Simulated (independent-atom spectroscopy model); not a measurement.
**X-ray reflectivity of Au / Ir / Si₃N₄ / Si**

Simulated: specular X-ray reflectivity by Parratt recursion with Névot-Croce roughness and Henke factors; no beam divergence or background; θ is the grazing angle of incidence, not 2θ. Photon energy 17479.3 eV; layers from the top.

```csv
layer,density (g/cm³),thickness (nm),roughness of its top (nm)
Au,16.85,20.5,0.21
Ir,19.77,1.72,0.57
Si₃N₄,2.84,2.07,0.57
Si,2.33,substrate,0.32
```

(θ (°), log₁₀ R): (0.070, -0.03), (0.090, -0.04), (0.110, -0.05), (0.130, -0.06), (0.150, -0.08), (0.170, -0.10), (0.190, -0.12), (0.210, -0.17), (0.230, -0.26), (0.250, -0.54), (0.270, -0.77), (0.290, -1.09), (0.310, -1.40), (0.330, -1.21), (0.350, -1.61), (0.370, -2.05), (0.390, -1.60), (0.410, -1.71), (0.430, -2.41), (0.450, -2.29), (0.470, -1.93), (0.490, -2.10), (0.510, -2.84), (0.530, -2.65), (0.550, -2.26), (0.570, -2.37), (0.590, -2.99), (0.610, -3.10), (0.630, -2.60), (0.650, -2.60), (0.670, -3.04), (0.690, -3.54), (0.710, -2.98), (0.730, -2.84), (0.750, -3.10), (0.770, -3.69), (0.790, -3.39), (0.810, -3.11), (0.830, -3.21), (0.850, -3.65), (0.870, -3.77), (0.890, -3.42), (0.910, -3.39), (0.930, -3.66), (0.950, -3.97), (0.970, -3.74), (0.990, -3.61), (1.010, -3.75), (1.030, -4.03), (1.050, -4.01)

The reflectivity stays below one half from 0.25° on. Away from its ends the grid shows 10 minima deeper than 0.02 in log₁₀ R, and log₁₀ R is -4.0 at 1.05°.
